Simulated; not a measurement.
CaSe (rock salt, Fm-3m) under volume change, HSE06 in a plane-wave PAW code, scaled uniformly.

```tsv
V (Å³/atom)	E − E(relaxed) (meV/atom)	P (GPa)	gap on the k-mesh (eV)
23.866	…	…	…
24.653	16.6	3.56	2.84
25.440	3.9	1.64	2.93
26.227	0.0	0.00	3.01
27.014	3.5	-1.41	3.08
27.800	…	…	…
28.587	29.0	-3.66	3.20
```

Task: What belongs in the gaps?

Result: 
- 27.800, E − E(relaxed) (meV/atom): 13.5
- 27.800, P (GPa): -2.62
- 27.800, gap on the k-mesh (eV): 3.14
- 23.866, E − E(relaxed) (meV/atom): 39.4
- 23.866, P (GPa): 5.80
- 23.866, gap on the k-mesh (eV): 2.74

Task: What does a third-order Birch–Murnaghan fit give for V₀, B₀ and B′?

Result: V₀ = 26.23 Å³/atom, B₀ = 50.7 GPa, B′ = 4.1.

Task: How does the gap respond to pressure near equilibrium?

Result: dE_g/d ln V ≈ 2.5 eV, so dE_g/dP = −(dE_g/d ln V)/B₀ ≈ -49 meV/GPa (for the gap sampled on this mesh).

The cell was relaxed with HSE06 under the symmetry of its start. Scalar-relativistic: spin–orbit coupling is off unless named, which matters more the heavier the elements.

Potentials: the later of the program's two PAW sets.
